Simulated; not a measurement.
A plane-wave DFT run (scalar-relativistic PAW potentials unless the input names others): input and command.

```yaml
crystal:
  lattice:
    - [1.3555137844, 0.7826062483, 4.4244692313]
    - [-1.3555137844, 0.7826062483, 4.4244692313]
    - [0.0, -1.5652124965, 4.4244692313]
  atoms:
    - { symbol: Ru, position: [0.5, 0.5, 0.5], spin: 2.0 }
    - { symbol: Ir, position: [0.0, 0.0, 0.0] }
basis:
  ecutwfc: 420
kpoints:
  mp_grid: { grid: [18, 18, 18] }
hamiltonian:
  xc: pbe
scf:
  occupations: { method: gaussian, width: 0.1 }
  max_iter: 100
output:
  forces: true
  eigenvalues: true
  stress: true
```

```bash
dft run input.yaml --threads 1 --pin off --max-ram 1331MiB --backend cpu --events-out ev --progress --plain --runs-dir out
```

Question: What will the program do with this input?

Answer: The program refuses it, because of a moment without spin polarisation (crystal.atoms[0].spin: not typed → 2.0). Without that key it is accepted.

Abridged log:
```
Error: inconsistent input (magnetization.spin_polarized): false but per-atom `spin:`, `per_species`, `initial_magnetization`, `magnetic_field`, or `spin_locking` is set
```